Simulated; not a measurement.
A sheet of Ge₂H (hydrogen-capped lonsdaleite basal-plane sheet of 2 bilayers, P-6m2 in the vacuum cell, 6 atoms) under equal strain ε along x and y, atoms relaxed, PBE (plane waves, PAW). Strained cells keep their 6 atoms and their symmetry, so the sheet cannot ripple over several cells, though the buckling within each bilayer is free to relax; words on stability below refer to the unstrained layer.

| ε (%) | tension xx (N/m) |
|---|---|
| -4 | ? |
| -2 | -2.44 |
| 0 | 0.00 |
| 2 | 2.02 |
| 4 | 3.57 |

Question: Fit the shown tensions and predict the withheld one.

Answer: A parabola gives σ = 0.01 + 111.4ε + (-556)ε² N/m, whose slope estimates C11 + C12. At ε = -0.04 that is -5.34 N/m. The run itself gave -5.34 N/m.

The layer was typed in or built on a layer type; whether it exists free-standing was not checked. Symmetry was held in the PBE relaxation; its stability against distortions is not shown here.

Potentials: the later of the program's two PAW sets.
